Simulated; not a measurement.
Ga₂O₃ in space group Cmcm (No. 63; Ga on 4c, Ga on 4a, O on 8f, O on 4c) at seven volumes, PBEsol (plane waves, PAW), shape and atoms relaxed at each. One row is withheld.

```
V (Å³/atom)  P (GPa)  gap on the k-mesh (eV)
-----------  -------  ----------------------
8.416          22.92                    2.31
8.694          13.72                    2.00
8.971           6.13                    1.72
9.249           0.00                    1.48
9.526          -4.85                    1.30
9.804              ?                       ?
10.081        -11.12                    1.08
```

### Question
Fit the shown pressures and predict the withheld one.

### Answer
Third-order Birch–Murnaghan: P = (3/2)B₀(x^(7/2) − x^(5/2))[1 + (3/4)(B′ − 4)(x − 1)] with x = (V₀/V)^(2/3). Least squares on the six rows gives V₀ = 9.252 Å³/atom, B₀ = 176.4 GPa, B′ = 6.89. At V = 9.804, x = 0.9621 and P = -8.36 GPa. The run itself gave -8.51 GPa.

### Question
Do the same for the gap.

### Answer
A parabola in y = ln(V/V₀) gives E_g = 1.48 + (-6.7)y + (22)y² eV; at y = 0.0580 that is 1.17 eV. The run gave 1.16 eV.

The workflow started from a Materials Project entry (that database holds measured and hypothetical structures alike); the Crystallography Open Database copy checked does not list it. It is not the phase usual at ambient conditions (monoclinic β-Ga₂O₃, space group No. 12). Symmetry was held in the PBEsol relaxation. At this level the phase is mechanically unstable. Spin–orbit coupling is left out wherever it is not named.

Potentials: the earlier of the program's two PAW sets. The files were generated under PBE; for other functionals the program regenerates the frozen cores, and for LDA and PBEsol the local potential too.
